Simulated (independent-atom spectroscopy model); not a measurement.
# Dy₄Cu₅P₇: electron backscattering and penetration

Material: Dy₄Cu₅P₇, density 7.337 g/cm³ (from a DFT-relaxed cell). Monte Carlo simulation with 6000 electron tracks, free-atom Dirac elastic cross sections and the Joy-Luo stopping power; no straggling, secondaries or channelling.

Beam tilt 70° from the normal.

| beam (keV) | backscatter coefficient | mean exit energy / beam energy | depth holding 99 % of tracks (nm) | median deposition depth (nm) | radius holding 90 % of exits (nm) |
| --- | --- | --- | --- | --- | --- |
| 2 | 0.58 | 0.76 | 32 | 6.5 | 21 |
| 3 | 0.59 | 0.79 | 59 | 12 | 36 |
| 25 | 0.64 | 0.83 | 1600 | 410 | 930 |

Run: 0.58 s of CPU time on 1 thread of Intel(R) Xeon(R) Processor @ 2.60GHz (shared host), peak memory 0.87 GiB.
